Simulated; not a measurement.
C in space group P6_122 (No. 178; C on 6b) under volume change, plane-wave PAW PBEsol, shape and atoms relaxed at each volume.

```csv
V (Å³/atom),E − E(relaxed) (meV/atom),P (GPa)
5.577,72.0,44.98
5.761,?,?
5.945,7.3,12.94
6.129,0.0,0.00
6.313,?,?
6.497,25.2,-21.00
6.680,54.3,-29.47
```

### Question
Fill in the missing entries.

### Answer

- 6.313, E − E(relaxed) (meV/atom): 6.6
- 6.313, P (GPa): -11.24
- 5.761, E − E(relaxed) (meV/atom): 30.4
- 5.761, P (GPa): 27.83

### Question
What does a third-order Birch–Murnaghan fit give for V₀, B₀ and B′?

### Answer
V₀ = 6.13 Å³/atom, B₀ = 401 GPa, B′ = 3.7.

The start of the workflow was typed in or built on a structure type; neither database checked (COD, Materials Project) lists it. It is not the phase usual at ambient conditions (space group No. 194, 227). The cell was relaxed with PBEsol under the symmetry of its start; phonons on a q-mesh show no instability.

Potentials: the earlier of the program's two PAW sets. The files were generated under PBE; for other functionals the program regenerates the frozen cores, and for LDA and PBEsol the local potential too.
